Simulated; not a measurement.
A run. Input:

Input:
```yaml
crystal:
  lattice:
    - [0.0, 2.165, 2.165]
    - [2.165, 0.0, 2.165]
    - [2.165, 2.165, 0.0]
  atoms:
    - { symbol: Be, position: [0.25, 0.25, 0.25] }
    - { symbol: Be, position: [0.75, 0.75, 0.75] }
    - { symbol: C, position: [0.0, 0.0, 0.0] }
kpoints:
  mp_grid: { grid: [9, 9, 9] }
basis: { xc_grid: 2 }
hamiltonian:
  xc: pbesol
  pseudopotentials: { kind: paw }
scf:
  occupations: { method: gaussian, width: 0.05 }
relax:
  f_tol: 0.02
  max_steps: 150
  cell: {}
output: { eigenvalues: true }
```

Output (shortened):

```
Pseudopotential: Be, paw, valence charge 2
Pseudopotential: C, paw, valence charge 4
Functional definition: PBEsol
Crystal: 3 atoms, lattice volume = 20.296 Å³
Basis set: ecut = 420 eV, 411 PW (Γ), exchange–correlation on 48×48×48 points (8 copies of the dense FFT grid, shifted against one another)
Bands: 8, of which v1, the nominal top of the filled ones, is band 4 counted from 1 (3 counted from 0)
Symmetry: 48 space group operations
Space group: Fm-3m (ITA 225), of the structure as read, at distance tolerance 2.7e-5 Å
k-points: 35 of 729
SCF iter   1: F=—  HF=-428.168630 eV  |F-HF|=—  |Δ(HF+E_count)|=         —  Δρ=5.29e-3  dr2=6.95e-3  ethr=1.77e-3  ⟨swp⟩=5.2  Hψ=2077  notcnv=0
preconditioner: auto → none
SCF iter   2: F=—  HF=-428.166537 eV  |F-HF|=—  |Δ(HF+E_count)|=   2.09e-3  Δρ=1.35e-3  dr2=2.76e-4  ethr=8.69e-5  ⟨swp⟩=2.3  Hψ=674  notcnv=0
SCF iter   3: F=—  HF=-428.166418 eV  |F-HF|=—  |Δ(HF+E_count)|=   1.20e-4  Δρ=4.21e-4  dr2=2.38e-5  ethr=3.45e-6  ⟨swp⟩=2.7  Hψ=415  notcnv=0
SCF iter   4: F=—  HF=-428.166375 eV  |F-HF|=—  |Δ(HF+E_count)|=   4.27e-5  Δρ=4.14e-5  dr2=1.44e-7  ethr=2.97e-7  ⟨swp⟩=2.0  Hψ=383  notcnv=0
iter 5 did not close the SCF: its close was put off for the readings that it lacked (scf_convergence_deferred on its scf_iter line)
SCF iter   5: F=-428.166375 eV  HF=-428.166375 eV  |F-HF|=1.72e-9  |Δ(HF+E_count)|=   1.73e-7  Δρ=3.55e-6  dr2=2.58e-9  ethr=1.80e-9  ⟨swp⟩=2.6  Hψ=430  notcnv=0
SCF iter   6: F=-428.166375 eV  HF=-428.166375 eV  |F-HF|=9.66e-13  |Δ(HF+E_count)|=  7.06e-10  Δρ=1.07e-7  dr2=1.84e-12  ethr=3.22e-11  ⟨swp⟩=1.4  Hψ=836  notcnv=0
SCF 1 converged in 6 iterations: F = -428.166375 eV  dr2 = 1.84e-12
relax step   1: F+E_penalty+E_count = -428.16637504 eV  Δ(F+E_penalty+E_count) = +0.000e0 eV  max|allowed force component| = 9.252e-18 eV/Å  Δτ_max = 0.0000 Å  P = -2.703 GPa  Ω = 20.296 Å³  (6 SCF iters, dr2 threshold 1.00e-7 eV, accepted)
Crystal: 3 atoms, lattice volume = 20.173 Å³
iter 1 solved again at ethr=2.76e-6 eV; its pass at ethr=3.10e-3 eV (dr2=2.21e-4 eV) is discarded
SCF iter   1: F=—  HF=-428.168281 eV  |F-HF|=—  |Δ(HF+E_count)|=         —  Δρ=9.32e-4  dr2=2.19e-4  ethr=2.76e-6  ⟨swp⟩=1.0  Hψ=2167  notcnv=0
preconditioner: auto → none
SCF iter   2: F=—  HF=-428.168201 eV  |F-HF|=—  |Δ(HF+E_count)|=   7.96e-5  Δρ=2.83e-4  dr2=1.38e-5  ethr=2.73e-6  ⟨swp⟩=2.4  Hψ=399  notcnv=0
SCF iter   3: F=—  HF=-428.168198 eV  |F-HF|=—  |Δ(HF+E_count)|=   2.95e-6  Δρ=1.01e-4  dr2=1.99e-6  ethr=1.72e-7  ⟨swp⟩=2.5  Hψ=396  notcnv=0
SCF iter   4: F=-428.168198 eV  HF=-428.168198 eV  |F-HF|=2.15e-9  |Δ(HF+E_count)|=   1.08e-7  Δρ=1.22e-5  dr2=2.70e-8  ethr=3.75e-9  ⟨swp⟩=5.0  Hψ=1389  notcnv=0
SCF 2 converged in 4 iterations: F = -428.168198 eV  dr2 = 2.70e-8
relax step   2: F+E_penalty+E_count = -428.16819815 eV  Δ(F+E_penalty+E_count) = -1.823e-3 eV  max|allowed force component| = 8.172e-17 eV/Å  Δτ_max = 0.0000 Å  P = -1.481 GPa  Ω = 20.173 Å³  energy of the carried Pulay correction = +2.153e-4 eV  (4 SCF …
Crystal: 3 atoms, lattice volume = 20.026 Å³
Basis set: ecut = 420 eV, 387 PW (Γ), exchange–correlation on 48×48×48 points (8 copies of the dense FFT grid, shifted against one another)
iter 1 solved again at ethr=4.06e-6 eV; its pass at ethr=3.10e-3 eV (dr2=3.25e-4 eV) is discarded
SCF iter   1: F=—  HF=-428.169241 eV  |F-HF|=—  |Δ(HF+E_count)|=         —  Δρ=1.14e-3  dr2=3.22e-4  ethr=4.06e-6  ⟨swp⟩=1.0  Hψ=2171  notcnv=0
preconditioner: auto → none
SCF iter   2: F=—  HF=-428.169152 eV  |F-HF|=—  |Δ(HF+E_count)|=   8.89e-5  Δρ=3.44e-4  dr2=2.00e-5  ethr=4.02e-6  ⟨swp⟩=2.4  Hψ=400  notcnv=0
SCF iter   3: F=—  HF=-428.169129 eV  |F-HF|=—  |Δ(HF+E_count)|=   2.29e-5  Δρ=1.25e-4  dr2=2.97e-6  ethr=2.50e-7  ⟨swp⟩=2.5  Hψ=398  notcnv=0
SCF iter   4: F=-428.169129 eV  HF=-428.169129 eV  |F-HF|=3.32e-9  |Δ(HF+E_count)|=   1.43e-7  Δρ=1.61e-5  dr2=4.67e-8  ethr=3.75e-9  ⟨swp⟩=3.0  Hψ=970  notcnv=0
SCF 3 converged in 4 iterations: F = -428.169129 eV  dr2 = 4.67e-8
relax step   3: F+E_penalty+E_count = -428.16912926 eV  Δ(F+E_penalty+E_count) = -9.311e-4 eV  max|allowed force component| = 1.141e-16 eV/Å  Δτ_max = 0.0000 Å  P = +0.024 GPa  Ω = 20.026 Å³  energy of the carried Pulay correction = +4.743e-4 eV  (4 SCF …
Crystal: 3 atoms, lattice volume = 20.026 Å³
iter 1 solved again at ethr=1.43e-8 eV; its pass at ethr=3.10e-3 eV (dr2=1.14e-6 eV) is discarded
SCF iter   1: F=—  HF=-428.168741 eV  |F-HF|=—  |Δ(HF+E_count)|=         —  Δρ=5.23e-5  dr2=1.19e-7  ethr=1.43e-8  ⟨swp⟩=3.2  Hψ=2925  notcnv=0
preconditioner: auto → none
SCF iter   2: F=—  HF=-428.168721 eV  |F-HF|=—  |Δ(HF+E_count)|=   1.95e-5  Δρ=2.53e-5  dr2=2.67e-8  ethr=1.49e-9  ⟨swp⟩=1.9  Hψ=362  notcnv=0
SCF iter   3: F=—  HF=-428.168721 eV  |F-HF|=—  |Δ(HF+E_count)|=   2.60e-8  Δρ=5.49e-6  dr2=4.41e-9  ethr=3.34e-10  ⟨swp⟩=2.0  Hψ=416  notcnv=0
SCF iter   4: F=-428.168721 eV  HF=-428.168721 eV  |F-HF|=8.30e-12  |Δ(HF+E_count)|=  8.30e-10  Δρ=6.15e-7  dr2=2.21e-11  ethr=1.00e-12  ⟨swp⟩=4.1  Hψ=1229  notcnv=0
SCF 4 converged in 4 iterations: F = -428.168721 eV  dr2 = 2.21e-11
relax step   4: F+E_penalty+E_count = -428.16872149 eV  Δ(F+E_penalty+E_count) = +4.078e-4 eV  max|allowed force component| = 4.472e-17 eV/Å  Δτ_max = 0.0000 Å  P = -0.011 GPa  Ω = 20.026 Å³  stress off target by 1.14e-2 GPa  SCF on the basis re-selected at …
basis re-selected at this cell: Δ(F+E_penalty+E_count) = +4.078e-4 eV, ΔP = -0.035 GPa vs the last step
the relaxation is at rest under the 48 symmetry operations that the run kept from its start: a minimum is not shown …
SCF converged after 4 iterations
Stability not checked: this state was not tested for a lower state beside it, because too few of the mixer's solves of this state at the end of the SCF gave a …
Free energy (F): -428.168721 eV
Harris-Foulkes:  -428.168721 eV  (|F-HF|=8.30e-12)
Internal energy: -428.168721 eV  (E = F + TS)
E sigma→0 (E₀):  -428.168721 eV
Fermi energy:    10.301416 eV
--- Per-component energies (eV) ---
  E_band       = 25.598615
  E_kinetic    = 135.758774
  E_local      = -86.313939  (includes V_loc(G=0)·N_el)
  E_nonlocal   = 35.432398
  E_hartree    = 26.929336
  E_xc         = -88.959516
  E_vxc        = -103.586966  (∫ρ·V_xc dr)
  E_paw        = -209.849259  (= ΣΔE_a)
  E_vpaw       = -9.550312  (= ΣTr[D̂ρ^β])
  E_aug_tail   = 0.000007  (compensation charges beyond the density's cutoff)
  E_ewald      = -241.206686
  E_core_change = 0.040163  (= ΣΔE_core)
  E_smearing   =  0.000000  (= −TS)
  E_closure    =  0.000000  (closes the sum)
  Σ components = -428.168721   (vs F -428.168721, Δ=0.00e0)
  [band-id]    e_kinetic+e_local+e_nonlocal+2·e_hartree+e_vxc+e_vpaw+e_augmentation_tail = 25.598634   (vs E_band 25.598615, Δ=1.86e-5)
--- Forces (eV/Å), atoms counted from 1 ---
  atom   1  Be     0.00000000     0.00000000     0.00000000
  atom   2  Be     0.00000000     0.00000000     0.00000000
  atom   3  C      0.00000000     0.00000000     0.00000000
  max |Σ_I F_I| component: 5.55e-17 eV/Å
--- Stress (GPa, compression-positive) ---
       -0.011420       0.000000       0.000000
        0.000000      -0.011420       0.000000
        0.000000       0.000000      -0.011420
  P = ⅓ Tr σ = -0.0114 GPa (-0.114 kbar)
--- Band table (eV; the first three rows and the last of 35) ---
  k-point 0: bands = ["-5.4253", "9.6914", "9.6914", "9.6914", "13.8082", "13.8082", "13.8082", "16.5317"]
  k-point 1: bands = ["-5.2270", "8.1036", "9.3190", "9.3190", "14.3477", "14.3477", "14.7903", "16.9837"]
  k-point 2: bands = ["-4.6415", "5.4590", "8.6566", "8.6566", "15.1068", "15.1068", "15.7666", "18.0672"]
  k-point 34: bands = ["-1.5623", "2.8630", "3.9643", "4.3314", "15.0950", "17.7574", "18.5165", "20.7167"]
--- Relaxed structure (3 steps of the walk, 3 accepted, 1 SCFs on fresh bases) ---
  F+E_penalty+E_count = -428.16872149 eV   max|allowed force component| = 4.472e-17 eV/Å   (the final SCF, on the basis selected at the relaxed cell)
  cell:  # Å, volume = 20.0257 Å³
    - [0.0, 2.155357392750885, 2.155357392750885]
    - [2.155357392750885, 0.0, 2.155357392750885]
    - [2.155357392750885, 2.155357392750885, 0.0]
  atoms:
    - { symbol: Be, position: [0.25, 0.25, 0.25] }
    - { symbol: Be, position: [0.7499999999999999, 0.7499999999999999, 0.7499999999999999] }
    - { symbol: C, position: [0.0, 0.0, 0.0] }
```

Cost: around 4 core-seconds (rough) on shared cores.

The PBEsol relaxation kept the symmetry of its start.

Potentials: the later of the program's two PAW sets.

The program is a plane-wave DFT code.
